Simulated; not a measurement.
hypothetical TaGe$_{2}$ (fluorite)

```
CELL_PARAMETERS angstrom
      0.00000     3.11508     3.11508
      3.11508     0.00000     3.11508
      3.11508     3.11508     0.00000
ATOMIC_POSITIONS crystal
  Ta 0.00000 0.00000 0.00000
  Ge 0.25000 0.25000 0.25000
  Ge 0.75000 0.75000 0.75000
```

Two coordinates are scanned: the volume, and the ratio of the stretch along z (the conventional c axis) to the stretch across it. Atoms keep their fractional coordinates.

All values below come from r2SCAN (plane waves to 500 eV, PAW, scalar-relativistic). k mesh 13×13×13 (Γ-centred), Fermi-Dirac smearing 0.05 eV. Stress and pressure are positive under compression. With partly filled bands, the response to shear is sensitive to the k mesh, so small differences along c/a are uncertain. Spin-orbit coupling is left out, though Ta is heavy. TaGe2 is run without spin polarisation. TaGe2 was placed on the fluorite prototype; in this space group it isn't among the measured cells at hand, so it is a hypothetical phase, unless it forms under other conditions. TaGe2 was relaxed with its symmetry unable to fall, and the cubic cell is a saddle: at fixed volume its energy falls both when it is stretched along z and when it is squeezed.

At one point of the scan the stress tensor (GPa) is:

```
    0.7      0.0      0.0
    0.0      0.7      0.0
    0.0      0.0     -1.8
```

**Question.** Which point is it?
A) V/V₀ = 1.000, (c/a)/(c/a)₀ = 0.947
B) V/V₀ = 1.027, (c/a)/(c/a)₀ = 0.920
C) V/V₀ = 1.080, (c/a)/(c/a)₀ = 0.947
D) V/V₀ = 0.947, (c/a)/(c/a)₀ = 0.973

**Answer.** A, V/V₀ = 1.000, (c/a)/(c/a)₀ = 0.947. The mean stress is close to zero, which fixes the volume. The cell is squeezed along z and yet under tension there, since the cubic cell is unstable to this strain; in a stable cubic crystal z would be under compression.

(A scan under strain: stresses follow from slopes of the energy per volume, elastic moduli from its curvatures.)
